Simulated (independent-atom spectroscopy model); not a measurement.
Calculated for a thin film: kinematic factor at the mean atomic weight, Rutherford cross section in the laboratory frame with L'Ecuyer screening, area = atoms × cross section. Energy loss, isotope splitting and nuclear resonances are left out, resolution is ideal, and atoms about as light as the ion give no peak. Conditions: 1.5 MeV ⁴He ions, scattering angle 165°.

Q: Which composition gives this spectrum?

| energy (keV) | relative intensity |
| --- | --- |
| 960 | 15.1 |
| 1148 | 4.8 |
| 1296 | 14.6 |
| 1332 | 100.0 |

In this model the signal per atom, relative to the largest, is 0.0944 for the peak at 960, 0.241 for the peak at 1148, 0.731 for the peak at 1296, 1.00 for the peak at 1332.

A. Cs₅CoAgCl₈
B. Cs₁₀Co₂AgCl₁₆
C. Cs₁₀CoAgCl₉
D. Cs₁₀Co₃AgCl₆

A: A. Assignments: 960 Cl, 1148 Co, 1296 Ag, 1332 Cs. Intensity over signal per atom gives Cl 15.1/0.0944 ≈ 160, Co 4.8/0.241 ≈ 20, Ag 14.6/0.731 ≈ 20, Cs 100.0/1.00 ≈ 100, in the ratio 8 : 1 : 1 : 5.
